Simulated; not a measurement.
Is this Al4Ni stable against decomposition?

The calculation used DFT PBE, scalar-relativistic, plane waves, PAW. All cells share a 420 eV cutoff and Γ-centred k meshes spaced at most about 0.3 Å⁻¹ (about 0.25 or finer for metals, 2π included). No spin polarisation.

The zero of energy is the elements' standard structures at the same level; no fitted shifts are applied.

These are static total energies at zero pressure.

The competitors are the elements and 8 reference phases of this chemical system (from databases or known types: Al2Ni3, Al3Ni, Al3Ni2, Al3Ni5, Al4Ni3, AlNi, AlNi2, AlNi3), relaxed at the same level; other known phases may be missing.

The candidate was reached from: Co4H type (P-3m1).

```cif
data_structure
_symmetry_space_group_name_H-M 'P 1'
_symmetry_Int_Tables_number 1
_cell_length_a 2.8055
_cell_length_b 2.8055
_cell_length_c 11.0028
_cell_angle_alpha 90.000
_cell_angle_beta 90.000
_cell_angle_gamma 120.000
_cell_volume 75.00
loop_
_atom_site_label
_atom_site_type_symbol
_atom_site_fract_x
_atom_site_fract_y
_atom_site_fract_z
_atom_site_occupancy
Al1 Al 0.33333 0.66667 0.82849 1
Al2 Al 0.33333 0.66667 0.38944 1
Al3 Al 0.66667 0.33333 0.17151 1
Al4 Al 0.66667 0.33333 0.61056 1
Ni1 Ni 0.00000 0.00000 0.00000 1
```

Q: Is it stable, and against what?

A: Not stable. Its formation energy is -0.149 eV/atom. The lowest competing mixture at this composition is this:

```json
{"phase": "Al", "space group": "-", "source": "element", "share of atoms": "0.2000", "ΔE_f (eV/atom)": "0.000"}
{"phase": "Al3Ni", "space group": "Pnma (No. 62)", "source": "Materials Project", "share of atoms": "0.8000", "ΔE_f (eV/atom)": "-0.406"}
```

The mixture lies at -0.325 eV/atom, and the candidate lies 176 meV/atom above it. The candidate matches no cell in the subsets of the Crystallography Open Database and the Materials Project at hand. It is metastable at best. Whether it is a true minimum wasn't tested by phonons.
